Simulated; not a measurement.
**BAsO4: computed property card**

BAsO4:
```yaml
crystal:
  lattice:
    - [-2.24187, 2.24187, 3.40530]
    - [2.24187, -2.24187, 3.40530]
    - [2.24187, 2.24187, -3.40530]
  atoms:
    - { symbol: B, position: [0.25000, 0.75000, 0.50000] }
    - { symbol: As, position: [0.00000, 0.00000, 0.00000] }
    - { symbol: O, position: [0.14284, 0.02519, 0.43299] }
    - { symbol: O, position: [0.97481, 0.40780, 0.11765] }
    - { symbol: O, position: [0.59220, 0.70984, 0.56701] }
    - { symbol: O, position: [0.29016, 0.85716, 0.88235] }
```

Space group I-4 (No. 82); conventional cell a = b = 4.484 Å, c = 6.811 Å, α = β = γ = 90.00°.

Method: DFT-r²SCAN with PAW potentials. Structure relaxed to zero pressure with the same functional. Other levels are named where they apply.

### Cell and energy

| Property | Value |
|---|---|
| Volume per atom | 11.41 Å³ |
| Density | 3.63 g/cm³ |

### Electronic structure

| Property | Value |
|---|---|
| Band gap | 5.53 eV (indirect) |
| Valence-band maximum | at N |
| Conduction-band minimum | at Γ |
| Smallest direct gap on the standard path | 6.01 eV |

The first step of the workflow began from a Materials Project structure, measured or hypothetical; the Crystallography Open Database files this formula in space group No. 82, but the cells were not matched. Its standing as an ambient phase is unchecked. Symmetry was held in the r²SCAN relaxation; its stability against distortions is not shown here. Scalar-relativistic: spin–orbit coupling is off unless named, which matters more the heavier the elements.

Potentials: the earlier of the program's two PAW sets. The files were generated under PBE; for other functionals the program regenerates the frozen cores, and for LDA and PBEsol the local potential too.
